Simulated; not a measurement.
Question: NbO in space group Pm-3m (No. 221; Nb on 3c, O on 3d) is relaxed with the unnamed program at the PBE level (PAW). What lattice parameters of the conventional cell result?

Answer: a = 4.234 Å.

Question: Is it a metal or does it have a gap at this level?

Answer: No gap at this level.

The workflow started from a Materials Project entry (that database holds measured and hypothetical structures alike); the Crystallography Open Database files this formula in space group No. 221, but the cells were not matched. Whether it is the stable phase at ambient conditions was not checked. The cell was relaxed with PBE under the symmetry of its start; whether a distortion lowers the energy is not shown. No spin polarisation was allowed. With an odd number of electrons in the cell and no spin polarisation, the count alone makes it a metal. Spin–orbit coupling is left out wherever it is not named.

Potentials: the later of the program's two PAW sets.
